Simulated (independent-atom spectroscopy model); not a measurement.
Peak areas are calculated for a homogeneous solid (computed cross sections, dipole angular factors, TPP-2M paths, tabulated binding energies of the elements, no chemical shifts). The TPP-2M gap parameter is set to 0, which shortens the paths if the solid is an insulator. Listed are full shells bound by more than 14 eV, with kinetic energy above 150 eV and area above 1 % of the strongest (a doublet is listed only if both partners pass the cuts on binding and kinetic energy, and then whole if its stronger partner passes 1 %); Auger lines and the 2s levels of N, O and F are left out, and shallow levels are bands in real solids. Conditions: photon energy 1486.7 eV, 90° between source and analyser; density 6.909 g/cm³.

Question: Every element of the compound shows at least one peak. Which elements are present, and in what ratio?

| binding energy (eV) | relative intensity |
| --- | --- |
| 22.0 | 5.3 |
| 32.0 | 1.9 |
| 66.2 | 18.8 |
| 68.0 | 9.7 |
| 99.2 | 6.2 |
| 99.8 | 3.2 |
| 110.8 | 12.3 |
| 127.7 | 34.6 |
| 133.0 | 24.0 |
| 149.7 | 12.9 |
| 257.0 | 22.3 |
| 284.0 | 10.2 |
| 360.0 | 8.7 |
| 852.7 | 100.0 |
| 870.0 | 50.6 |
| 1008.6 | 33.3 |
| 1127.5 | 90.5 |
| 1158.6 | 58.2 |

In this model the signal per atom, relative to the largest, is 1.00 for the peak at 1127.5, 0.552 for the peak at 852.7, 0.0714 for the peak at 149.7.

Answer: EuSi₂Ni₂. Assignments: 22.0 Eu 5p, 32.0 Eu 5s, 66.2 Ni 3p3/2, 68.0 Ni 3p1/2, 99.2 Si 2p3/2, 99.8 Si 2p1/2, 110.8 Ni 3s, 127.7 Eu 4d5/2, 133.0 Eu 4d3/2, 149.7 Si 2s, 257.0 Eu 4p3/2, 284.0 Eu 4p1/2, 360.0 Eu 4s, 852.7 Ni 2p3/2, 870.0 Ni 2p1/2, 1008.6 Ni 2s, 1127.5 Eu 3d5/2, 1158.6 Eu 3d3/2. Intensity over signal per atom gives Eu 90.5/1.00 ≈ 91, Ni 100.0/0.552 ≈ 180, Si 12.9/0.0714 ≈ 180, in the ratio 1 : 2 : 2.
